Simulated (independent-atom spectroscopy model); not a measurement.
**Photoelectron survey of LaCu₂**

Material: LaCu₂, density 7.093 g/cm³ (from a cell in the Crystallography Open Database). Simulated survey. Each area is atoms × Dirac-Hartree-Slater cross section × dipole angular factor (unpolarised light) × TPP-2M mean free path, with flat transmission and tabulated elemental binding energies, so there are no chemical shifts. The TPP-2M gap parameter is set to 0, which shortens the paths if the solid is an insulator. Listed are full shells bound by more than 14 eV, with kinetic energy above 150 eV and area above 1 % of the strongest (a doublet is listed only if both partners pass the cuts on binding and kinetic energy, and then whole if its stronger partner passes 1 %); Auger lines and the 2s levels of N, O and F are left out, and shallow levels are bands in real solids.

Conditions: photon energy 1486.7 eV, 54.7° between source and analyser.

```tsv
binding energy (eV)	assignment	relative intensity
16.8	La 5p3/2	2.8
19.3	La 5p1/2	1.4
34.3	La 5s	1.4
75.1	Cu 3p3/2	19.5
77.3	Cu 3p1/2	10.2
102.5	La 4d5/2	22.5
105.3	La 4d3/2	15.6
122.5	Cu 3s	11.2
196.0	La 4p3/2	16.1
205.8	La 4p1/2	7.8
274.7	La 4s	6.3
836.0	La 3d5/2	92.4
853.0	La 3d3/2	62.8
932.7	Cu 2p3/2	100.0
952.3	Cu 2p1/2	50.4
1096.7	Cu 2s	26.6
1128.0	La 3p3/2	27.8
1209.0	La 3p1/2	10.8
```

Question: How do the shares of the listed intensity compare with the atomic fractions?

Answer: La: 55.1 % of the intensity, 33.3 % of the atoms; Cu: 44.9 % of the intensity, 66.7 % of the atoms. Subshell cross sections and mean free paths differ from peak to peak.
